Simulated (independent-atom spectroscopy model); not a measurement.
## X-ray reflectivity of MgF₂ / ZnO / Ni / ZrN / InP

Calculated: specular X-ray reflectivity by Parratt recursion with Névot-Croce roughness and Henke factors; no beam divergence or background; θ is the grazing angle of incidence, not 2θ. Photon energy 17479.3 eV; layers from the top.

```tsv
layer	density (g/cm³)	thickness (nm)	roughness of its top (nm)
MgF₂	2.95	22.3	0.31
ZnO	4.9	12.8	0.72
Ni	7.62	7.04	0.5
ZrN	6.61	9.21	0.61
InP	4.81	substrate	0.38
```

```
θ (°)  log₁₀ R
 0.06     0.00
 0.07     0.00
 0.08     0.00
 0.09     0.00
  0.1     0.00
 0.11    -0.01
 0.12    -0.03
 0.13    -0.17
 0.14    -0.11
 0.15    -0.14
 0.16    -0.46
 0.17    -0.72
 0.18    -0.79
 0.19    -1.37
  0.2    -1.29
 0.21    -1.03
 0.22    -1.02
 0.23    -1.28
 0.24    -1.80
 0.25    -1.74
 0.26    -1.68
 0.27    -2.12
 0.28    -3.44
 0.29    -2.36
  0.3    -2.20
 0.31    -2.42
 0.32    -2.68
 0.33    -2.90
 0.34    -3.71
 0.35    -3.24
 0.36    -2.68
 0.37    -2.61
 0.38    -2.80
 0.39    -3.10
  0.4    -3.55
 0.41    -4.89
 0.42    -3.38
 0.43    -3.01
 0.44    -3.14
 0.45    -3.96
 0.46    -3.34
 0.47    -2.84
 0.48    -2.79
 0.49    -3.08
  0.5    -3.87
 0.51    -4.14
 0.52    -3.66
 0.53    -3.63
 0.54    -3.70
 0.55    -3.82
```

The reflectivity stays below one half from 0.16° on. Away from its ends the grid shows 8 minima deeper than 0.02 in log₁₀ R, and log₁₀ R is -3.8 at 0.55°. Above the critical angle this step would barely resolve the fastest fringes.
